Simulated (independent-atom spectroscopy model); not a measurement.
## X-ray reflectivity of Co / Sc / Si

Calculated: specular X-ray reflectivity by Parratt recursion with Névot-Croce roughness and Henke factors; no beam divergence or background; θ is the grazing angle of incidence, not 2θ. Photon energy 8047.8 eV; layers from the top.

| layer | density (g/cm³) | thickness (nm) | roughness of its top (nm) |
| --- | --- | --- | --- |
| Co | 8.62 | 3.33 | 0.39 |
| Sc | 2.78 | 4.25 | 0.52 |
| Si | 2.33 | substrate | 0.67 |

(θ (°), log₁₀ R): (0.100, -0.04), (0.150, -0.07), (0.200, -0.11), (0.250, -0.38), (0.300, -0.57), (0.350, -0.74), (0.400, -0.89), (0.450, -1.05), (0.500, -1.19), (0.550, -1.34), (0.600, -1.48), (0.650, -1.61), (0.700, -1.75), (0.750, -1.88), (0.800, -2.02), (0.850, -2.16), (0.900, -2.30), (0.950, -2.46), (1.000, -2.63), (1.050, -2.81), (1.100, -3.02), (1.150, -3.24), (1.200, -3.48), (1.250, -3.74), (1.300, -3.98), (1.350, -4.15), (1.400, -4.22), (1.450, -4.21), (1.500, -4.16), (1.550, -4.12), (1.600, -4.08), (1.650, -4.06), (1.700, -4.06), (1.750, -4.06), (1.800, -4.08), (1.850, -4.11), (1.900, -4.14), (1.950, -4.19), (2.000, -4.26), (2.050, -4.33), (2.100, -4.41), (2.150, -4.51), (2.200, -4.61), (2.250, -4.73), (2.300, -4.85), (2.350, -4.98), (2.400, -5.12), (2.450, -5.25), (2.500, -5.39), (2.550, -5.51), (2.600, -5.62), (2.650, -5.71), (2.700, -5.78), (2.750, -5.82), (2.800, -5.85), (2.850, -5.87), (2.900, -5.89), (2.950, -5.90), (3.000, -5.93), (3.050, -5.95)

The reflectivity stays below one half from 0.25° on. Away from its ends the grid shows 1 minimum deeper than 0.02 in log₁₀ R, and log₁₀ R is -6.0 at 3.05°.
